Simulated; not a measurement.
C:
```cif
data_C6
_chemical_formula_sum 'C6'
_space_group_name_H-M_alt 'P63/mmc'
_space_group_IT_number 194
_space_group_name_Hall '-P 6c 2c'
_cell_length_a 4.43593
_cell_length_b 4.43593
_cell_length_c 2.52203
_cell_angle_alpha 90.000
_cell_angle_beta 90.000
_cell_angle_gamma 120.000
loop_
_atom_site_label
_atom_site_type_symbol
_atom_site_symmetry_multiplicity
_atom_site_Wyckoff_symbol
_atom_site_fract_x
_atom_site_fract_y
_atom_site_fract_z
_atom_site_occupancy
C1 C 6 h 0.10422 0.55211 0.25000 1
```

Relaxed at zero pressure with the unnamed program at the r²SCAN level (PAW).

The volume is raised by 3 % and shape and atoms relax at that volume. What pressure results, and how do the axes share the change?

-9.3 GPa; a 1.1 %, b 1.1 %, c 0.7 %; the energy rises by 6 meV/atom.

The gap sampled on the k-mesh is 2.44 eV before. And after?

2.42 eV.

Give the new structure.


Space group P6₃/mmc (No. 194); a = b = 4.485 Å, c = 2.541 Å, α = β = 90.00°, γ = 120.00°

| atom | site | symmetry | x | y | z |
|---|---|---|---|---|---|
| C | 6h | mm2 | 0.1047 | 0.5523 | 0.2500 |

The phase is kept; no other phase was compared at this pressure.

Space group P6_3/mmc. The start of the workflow was typed in or built on a structure type. It is a hypothetical carbon framework with three-membered rings, not graphite, diamond or lonsdaleite. The cell was relaxed with r²SCAN under the symmetry of its start; its stability against distortions is not shown here.

Potentials: the later of the program's two PAW sets.
